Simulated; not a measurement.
A Hf$_{3}$Si$_{2}$ cell: a crystal with Hf atoms taken out, relaxed.

```
CELL_PARAMETERS angstrom
-5.84458 -0.29095 5.65150
0.15496 5.97576 -5.82391
-0.29407 -5.84290 -5.65546
ATOMIC_POSITIONS crystal
Hf 0.34084 0.02930 0.20481
Hf 0.32057 0.59645 0.79309
Hf 0.25652 0.79053 0.47112
Hf 0.70237 0.03094 0.17353
Hf 0.18651 0.24857 0.96265
Hf 0.54381 0.53752 0.51001
Hf 0.96931 0.93690 0.48359
Hf 0.72698 0.43750 0.22710
Hf 0.05748 0.56508 0.02772
Hf 0.83691 0.79118 0.05093
Hf 0.37357 0.03108 0.84470
Hf 0.80210 0.24799 0.57923
Si 0.13126 0.18166 0.27051
Si 0.53330 0.40590 0.84376
Si 0.97951 0.63671 0.62276
Si 0.55662 0.85152 0.39718
Si 0.07828 0.40482 0.39193
Si 0.53114 0.63685 0.17401
Si 0.97037 0.85205 0.81075
Si 0.42564 0.18074 0.56564
```

These are results of an electronic-structure code, DFT PBE, scalar-relativistic, plane waves, PAW, not measurements.

Plane waves to 420 eV, a k mesh through Γ of 4×4×4 on the computed 20-atom cell and Gaussian smearing (0.10 eV); no spin polarisation.

**Question.** Describe its local order.

**Answer.** Counting as bonded all pairs within 1.2 times the summed covalent radii:

| atom → neighbour | mean count | mean length (Å) | spread (Å) |
| --- | --- | --- | --- |
| Hf → Hf | 8.67 | 3.36 | 0.31 |
| Hf → Si | 4.67 | 2.82 | 0.17 |
| Si → Hf | 7.00 | 2.82 | 0.17 |
| Si → Si | 1.25 | 2.42 | 0.07 |

Angles between all pairs of such bonds at an atom (mean ± spread): 95 ± 35° at Hf, 99 ± 31° at Si.

**Question.** Does it have a gap?

**Answer.** It has no gap on the mesh. Levels at Γ next to the Fermi level (eV from it): -0.68, -0.60, -0.41, -0.24, -0.18, -0.04, 0.01, 0.19, 0.41, 0.62, 0.97, 1.02.

The final mesh leaves forces up to 0.15 eV/Å and stresses up to 0.2 GPa: the relaxation ran on a coarser mesh, so the cell's shape, its bonds and its energy belong partly to that mesh.

The k mesh is coarse. Spin-orbit coupling is left out, which matters for the bands of heavy elements.

Cost: 2 runs of about 39 core-minutes in all (earlier runs that led there not counted), on Arm Neoverse V2 (shared hosts).